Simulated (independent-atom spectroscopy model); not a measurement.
Simulated ion backscattering from a thin film (Rutherford cross sections with L'Ecuyer screening, mean atomic weights, no energy loss or resonances); ideal resolution, and atoms about as light as the ion give no peak. Conditions: 2 MeV ⁴He ions, scattering angle 150°.

Question: Every element of the compound shows at least one peak. Which elements are present, and in what ratio?

```tsv
energy (keV)	relative intensity
770	23.8
1433	60.2
1552	100.0
```

In this model the signal per atom, relative to the largest, is 0.0793 for the peak at 770, 0.602 for the peak at 1433, 1.00 for the peak at 1552.

Answer: ScCoO₃. Assignments: 770 O, 1433 Sc, 1552 Co. Intensity over signal per atom gives O 23.8/0.0793 ≈ 300, Sc 60.2/0.602 ≈ 100, Co 100.0/1.00 ≈ 100, in the ratio 3 : 1 : 1.
